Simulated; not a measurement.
One starting cell of TaC (a randomly generated symmetric cell of TaC (space group No. 166)) was relaxed twice with the program (plane waves, PAW, scalar-relativistic): with PBEsol at 420 eV and with PBE at 420 eV. The PBEsol result:

```
TaC
1.0
    0.00000     2.22001     2.22001
    2.22001     0.00000     2.22001
    2.22001     2.22001     0.00000
C Ta
1 1
Cartesian
  2.22001   2.22001   2.22001
  0.00000   0.00000   0.00000
```

```json
[
 {"quantity": "space group", "PBEsol": "Fm-3m", "PBE": "Fm-3m"},
 {"quantity": "volume (Å³/atom)", "PBEsol": "10.94", "PBE": "11.21"},
 {"quantity": "a (Å)", "PBEsol": "4.440", "PBE": "4.476"},
 {"quantity": "gap (eV, no spin-orbit coupling)", "PBEsol": "0.00", "PBE": "0.00"}
]
```

Both levels end in the same structure; PBE's volume is 2.4 % larger. Neither column is exact.

No spin polarisation in the result. The relaxed primitive cell holds an odd number of electrons. A magnetic state may lie lower.

The run could not lose the symmetry of its start.

All atoms sit on sites fixed by symmetry, so only the cell could relax.

The program is a code for electronic structure.
